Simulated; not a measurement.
## PaFe in the CsCl-type structure

Level of theory: DFT, LDA, scalar-relativistic, collinear spin; plane waves to 420 eV with PAW datasets, 10×10×10 k-mesh, Gaussian smearing of 0.05 eV; PAW files: the program's generated set soft_2.

```yaml
crystal:
  lattice:
    - [3.27941, 0.00000, 0.00000]
    - [0.00000, 3.27941, 0.00000]
    - [0.00000, 0.00000, 3.27941]
  atoms:
    - { symbol: Pa, position: [0.00000, 0.00000, 0.00000] }
    - { symbol: Fe, position: [0.50000, 0.50000, 0.50000] }
```

The structure was built from a prototype; whether the compound forms in it isn't claimed.

Magnetic state: non-magnetic, site spin moments none.

At this volume the pressure is -7.6 GPa, so the search was stopped short, and this level's equilibrium lies at a smaller volume.

Path: Γ–X–M–Γ–R–X | R–M, with Γ = (0.000, 0.000, 0.000), X = (0.000, 0.500, 0.000), M = (0.500, 0.500, 0.000), R = (0.500, 0.500, 0.500) in reciprocal vectors of the calculation's cell.

**Question.** Is it a metal or an insulator, and if it has a gap, where are the band edges on this path?

**Answer.** A metal: bands cross the Fermi level.

Levels between -3 and 5 eV from the Fermi level at the path's named points (both spins alike):
```tsv
point	below E_F (eV)	above E_F (eV)
Γ	-0.93 -0.93 -0.93	0.92 0.92 0.92 1.27 1.27 1.27 1.61 1.61 1.77
X	-2.74 -1.22 -1.16 -1.12 -1.12 -0.88 -0.56	1.76 1.78 1.78 1.87 1.87 2.45 2.45 2.47 2.58
M	-1.99 -1.99 -0.14 -0.03 -0.03	0.09 0.93 1.35 1.35 2.12 2.32 2.40
R	-2.88 -2.88 -2.88 -0.66 -0.58 -0.58 -0.58 -0.10 -0.10	1.21 1.21 1.21 1.94 1.94 1.94
```

The calculation's cell holds 29 valence electrons, an odd number. Without magnetic order each band takes two, so one stays part-filled and the crystal must be a metal. (Only strong correlation, outside this picture, could make a Mott insulator of it.)

For elements this heavy, spin–orbit coupling would shift levels and gaps; it isn't included here. The run wasn't fully tested for a lower electronic state. The starting moments died out; a magnetic state reached from other starts isn't excluded.

The run behind this (2 atoms in its input, 2 SCF iterations) took 9.4 s on 4 threads (processor not recorded). The program was a development build.
